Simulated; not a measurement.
KCl (rock salt, Fm-3m) under volume change, DFT-PBE with PAW potentials, scaled uniformly.

| V (Å³/atom) | E − E(relaxed) (meV/atom) | P (GPa) | gap on the k-mesh (eV) |
|---|---|---|---|
| 29.563 | 16.0 | 1.92 | 5.38 |
| 30.537 | 6.7 | 1.17 | 5.26 |
| 31.512 | 1.6 | 0.53 | 5.15 |
| 32.487 | 0.0 | 0.00 | 5.05 |
| 33.461 | ? | ? | ? |
| 34.436 | ? | ? | ? |
| 35.410 | 11.3 | -1.14 | 4.78 |

Problem. Fill in the missing entries.

Solution. 
- 33.461, E − E(relaxed) (meV/atom): 1.4
- 33.461, P (GPa): -0.45
- 33.461, gap on the k-mesh (eV): 4.95
- 34.436, E − E(relaxed) (meV/atom): 5.3
- 34.436, P (GPa): -0.82
- 34.436, gap on the k-mesh (eV): 4.86

Problem. What does a third-order Birch–Murnaghan fit give for V₀, B₀ and B′?

Solution. V₀ = 32.49 Å³/atom, B₀ = 16.3 GPa, B′ = 4.8.

Problem. How does the gap respond to pressure near equilibrium?

Solution. dE_g/d ln V ≈ -3.3 eV, so dE_g/dP = −(dE_g/d ln V)/B₀ ≈ 200 meV/GPa (for the gap sampled on this mesh).

Symmetry was held in the PBE relaxation; phonons on a q-mesh show no instability.

Potentials: the later of the program's two PAW sets.
